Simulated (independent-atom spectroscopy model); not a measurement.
Simulated ion backscattering from a thin film (Rutherford cross sections with L'Ecuyer screening, mean atomic weights, no energy loss or resonances); ideal resolution, and atoms about as light as the ion give no peak. Conditions: 2 MeV ⁷Li ions, scattering angle 120°.

Q: Every element of the compound shows at least one peak. Which elements are present, and in what ratio?

```
energy (keV)  relative intensity
         259                0.66
        1025                14.6
        1330                 8.5
        1594               100.0
```

In this model the signal per atom, relative to the largest, is 0.0133 for the peak at 259, 0.146 for the peak at 1025, 0.340 for the peak at 1330, 1.00 for the peak at 1594.

A: Nb₄CrC₂S₄. Assignments: 259 C, 1025 S, 1330 Cr, 1594 Nb. Intensity over signal per atom gives C 0.66/0.0133 ≈ 50, S 14.6/0.146 ≈ 100, Cr 8.5/0.340 ≈ 25, Nb 100.0/1.00 ≈ 100, in the ratio 2 : 4 : 1 : 4.
